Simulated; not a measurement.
# Two-dimensional NiC2N2, first-principles data

NiC₂N₂:
```xyz
5
Lattice="3.3693 -3.4155 0.0000 3.3693 3.4155 0.0000 0.0000 0.0000 26.0000" Properties=species:S:1:pos:R:3 pbc="T T F"
Ni     3.3693    -3.4101    13.0000
C      4.6119     2.1192    13.0000
N      5.4217     1.2936    13.0000
C      2.1267     2.1192    13.0000
N      1.3169     1.2936    13.0000
```
The layer is periodic in x and y and isolated along z.

Method: plane-wave PAW r²SCAN+D4. Lattice and atoms are relaxed at this level; other levels are named.

### Structure

```
Property                                                             Value
-------------------------------------  -----------------------------------
In-plane lattice                       a = 4.798 Å, b = 4.798 Å, γ = 90.8°
Distance between the outermost nuclei                               0.00 Å
```

### Electronic structure

```
Item                                                                  Result
-------------------------------------------  -------------------------------
Band gap                                                    2.44 eV (direct)
Valence-band maximum                                                    at Y
Conduction-band minimum                                                 at Y
Ionisation potential (Kohn–Sham)                                     6.57 eV
Electron affinity (Kohn–Sham)                                        4.13 eV
Electron effective mass, in the valley at Y  0.72 along x, 0.68 along y (mₑ)
Hole effective mass, in the valley at Y        1.2 along x, 1.6 along y (mₑ)
HSE06 gap on the r²SCAN+D4 cell                                      4.66 eV
HSE06 ionisation potential                                           7.78 eV
```

Space group Amm2. The layer was typed in or built on a layer type; whether it exists free-standing was not checked. It is flat by the symmetry kept. Symmetry was held in the r²SCAN+D4 relaxation; whether a distortion lowers the energy is not shown. The workflow began spin-polarised and lost its moments. The cell computed holds one magnetic atom, so no antiferromagnetic order was within reach.

Potentials: the later of the program's two PAW sets.
